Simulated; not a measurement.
The relaxed structure here is a generated cell of As: the first start was made by placing the elements on the sites of a structure type, and the end was not matched to a known phase here, so it may be hypothetical. Known forms of As include space group No. 166.

One stationary structure of As. Space group Fd-3m (No. 227), diamond type. These are PBE (plane waves to 420 eV, PAW, scalar-relativistic) values and carry that method's errors.

```cif
data_As2
_chemical_formula_sum 'As2'
_space_group_name_H-M_alt 'P 1'
_space_group_IT_number 1
_cell_length_a 4.31867
_cell_length_b 4.31867
_cell_length_c 4.31867
_cell_angle_alpha 60.000
_cell_angle_beta 60.000
_cell_angle_gamma 60.000
loop_
_space_group_symop_operation_xyz
  'x, y, z'
loop_
_atom_site_label
_atom_site_type_symbol
_atom_site_fract_x
_atom_site_fract_y
_atom_site_fract_z
_atom_site_occupancy
As1 As 0.25000 0.25000 0.25000 1
As2 As 0.00000 0.00000 0.00000 1
```

For As, the volume per atom is 28.48 Å³ and the density is 4.37 g/cm³. The band gap comes out as no gap (metallic), the density of states at the Fermi level is about 0.26 states/eV/atom (0.05 eV Fermi–Dirac broadening, 13×13×13 k-mesh) and the shortest distances is As–As 2.64 Å. The k-mesh is 13×13×13.

No spin polarisation in the result.

The run could not lower the symmetry of its start; a shaken copy of this end point relaxes with PBE to R-3m (No. 166), 0.31 eV/atom lower.
